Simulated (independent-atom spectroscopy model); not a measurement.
# Nd₂Au: electron backscattering and penetration

Material: Nd₂Au, density 9.335 g/cm³ (from a DFT-relaxed cell). Monte Carlo simulation with 6000 electron tracks, free-atom Dirac elastic cross sections and the Joy-Luo stopping power; no straggling, secondaries or channelling.

Input settings:

```yaml
task: "sem"
elements: ["Nd", "Au"]
counts: [2, 1]
density: 9.335   # g/cm^3
beam_energy: [15, 25, 50]   # keV
tilt: 0   # deg
```

Beam tilt 0° from the normal.

```tsv
beam (keV)	backscatter coefficient	mean exit energy / beam energy	depth holding 99 % of tracks (nm)	median deposition depth (nm)	radius holding 90 % of exits (nm)
15	0.45	0.76	680	200	340
25	0.45	0.77	1500	430	760
50	0.46	0.77	4600	1300	2500
```

Run: 3.3 s of CPU time on 1 thread of Intel(R) Xeon(R) Processor @ 2.60GHz (shared host), peak memory 0.87 GiB.
